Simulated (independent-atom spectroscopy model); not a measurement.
## X-ray reflectivity of SiC / Si

Simulated: specular X-ray reflectivity by Parratt recursion with Névot-Croce roughness and Henke factors; no beam divergence or background; θ is the grazing angle of incidence, not 2θ. Photon energy 8047.8 eV; layers from the top.

```tsv
layer	density (g/cm³)	thickness (nm)	roughness of its top (nm)
SiC	2.94	11.9	0.94
Si	2.33	substrate	0.56
```

(θ (°), log₁₀ R): (0.100, -0.01), (0.150, -0.01), (0.200, -0.02), (0.250, -0.42), (0.300, -0.90), (0.350, -1.44), (0.400, -2.02), (0.450, -2.46), (0.500, -2.54), (0.550, -2.57), (0.600, -2.70), (0.650, -2.93), (0.700, -3.28), (0.750, -3.70), (0.800, -3.94), (0.850, -3.88), (0.900, -3.84), (0.950, -3.91), (1.000, -4.11), (1.050, -4.45), (1.100, -4.95), (1.150, -5.32), (1.200, -5.12), (1.250, -4.97), (1.300, -4.98), (1.350, -5.14), (1.400, -5.46), (1.450, -6.05), (1.500, -7.20), (1.550, -6.48), (1.600, -6.09), (1.650, -6.01), (1.700, -6.12), (1.750, -6.38), (1.800, -6.87), (1.850, -7.72), (1.900, -7.59), (1.950, -7.14), (2.000, -7.01), (2.050, -7.06), (2.100, -7.24), (2.150, -7.54), (2.200, -7.89), (2.250, -8.03), (2.300, -7.96), (2.350, -7.91), (2.400, -7.95), (2.450, -8.07), (2.500, -8.25), (2.550, -8.44), (2.600, -8.58), (2.650, -8.66), (2.700, -8.70), (2.750, -8.77), (2.800, -8.88)

The reflectivity stays below one half from 0.25° on. Away from its ends the grid shows 5 minima deeper than 0.02 in log₁₀ R, and log₁₀ R is -8.9 at 2.8°.
